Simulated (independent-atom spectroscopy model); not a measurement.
**Angle-resolved photoemission from 0.9 nm BN on SiC**

Calculated: angle-resolved photoelectron peak ratio of a uniform film on a substrate, with effective attenuation lengths from TPP-2M inelastic mean free paths (nominal band gaps) corrected for elastic scattering by the single-scattering albedo, Dirac-Hartree-Slater cross sections, magic-angle geometry in the dipole approximation. Angles are from the surface normal. Film BN (2.09 g/cm³) on SiC (3.21 g/cm³), photon energy 1486.7 eV, peaks N 1s (film) and C 1s (substrate).

Attenuation lengths: 2.85 nm for the film peak in the film, 3.11 nm for the substrate peak in the film and 2.32 nm in the substrate.

The ratio is R = R∞·[1 − exp(−d/(L_f cos θ))]/exp(−d/(L_s cos θ)), with L_f and L_s the first two lengths and R∞ = 2.345 the ratio of the bulk signals, which holds the third.

```tsv
emission angle (°)	film/substrate ratio
0	0.848
10	0.862
20	0.910
30	1.00
40	1.16
45	1.27
50	1.43
55	1.64
```
